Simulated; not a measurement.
The relaxed structure here is a generated cell of GaN: the first start was made by placing the elements on the sites of a structure type, and the end was not matched to a known phase here, so it may be hypothetical. Known forms of GaN include space group No. 186, 216.

A relaxed structure of GaN. Space group I4/mcm (No. 140), AFLOW prototype AB_tI16_140_ab_h (B37, as in TlSe). These are r2SCAN (plane waves to 500 eV, PAW, scalar-relativistic) values and carry that method's errors.

```xyz
8
Lattice="-2.8788 2.8788 2.6594 2.8788 -2.8788 2.6594 2.8788 2.8788 -2.6594" Properties=species:S:1:pos:R:3 pbc="T T T"
N      0.0000     0.0000     3.9892
N      0.0000     0.0000     1.3297
N      2.8788     0.0000     1.3297
N      0.0000     2.8788     1.3297
Ga     3.8736     0.9948     0.0000
Ga     0.9948     1.8839     0.0000
Ga     1.8839     0.9948     2.6594
Ga    -0.9948     1.8839     2.6594
```

| Quantity | Value |
|---|---|
| Volume per atom | 11.02 Å³ |
| Density | 6.31 g/cm³ |
| Band gap | no gap (metallic) |
| Density of states at the Fermi level | about 0.22 states/eV/atom (0.05 eV Fermi–Dirac broadening, 12×12×12 k-mesh) |
| Shortest distances | Ga–N 1.94 Å; N–N 2.66 Å; Ga–Ga 2.81 Å |
| k-mesh | 12×12×12 |

Band energies at high-symmetry points (eV from the Fermi level; labels of this space group; no spin-orbit coupling), from −5 eV up to 3.9 eV:

```
point                                                                  energies
-----  ------------------------------------------------------------------------
Γ                      -2.41 -2.20 -2.20 -2.02 -1.31 -0.99 -0.99 0.09 0.09 0.83
X            -4.89 -3.86 -3.85 -2.72 -2.68 -1.47 -0.92 0.69 1.08 1.89 1.94 2.94
M      -4.22 -3.39 -3.39 -1.05 -1.03 -1.03 -0.45 -0.45 0.80 2.74 2.97 2.97 3.59
Z      -4.17 -3.46 -3.46 -1.18 -1.01 -1.01 -0.47 -0.47 0.66 2.30 3.07 3.07 3.55
Z0     -4.17 -3.46 -3.46 -1.18 -1.01 -1.01 -0.47 -0.47 0.66 2.30 3.07 3.07 3.55
P           -3.97 -3.97 -3.96 -3.96 -2.88 -2.88 -2.51 -2.51 2.65 2.65 2.76 2.76
N           -4.72 -4.72 -3.05 -3.05 -2.26 -2.26 -0.86 -0.86 1.63 1.63 2.60 2.60
```

No spin polarisation in the result.

The run could not lose the symmetry of its start: the end is stationary, and may be a saddle point rather than a minimum.
